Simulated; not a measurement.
Monolayer Nb2NO2 (M2XT2 MXene (fcc sites)-type, P-3m1 in the vacuum cell, 5 atoms) is relaxed with r²SCAN+D4 (plane waves, PAW). What in-plane lattice and thickness result?

a = 3.119 Å; 4.51 Å between the outermost nuclei.

Electronic character: metallic. Work function: 5.64 eV. Gap with spin–orbit coupling: none. Highest zone-centre frequency: 74.3 meV. Dynamical stability at Γ: no clearly imaginary mode. Bader charges: O -1.23, Nb +2.16, N -1.86 e.

The layer was typed in or built on a layer type; whether it exists free-standing was not checked. Symmetry was held in the r²SCAN+D4 relaxation. The workflow began spin-polarised and lost its moments. Scalar-relativistic: spin–orbit coupling is off unless named, which matters more the heavier the elements.

Potentials: the later of the program's two PAW sets.
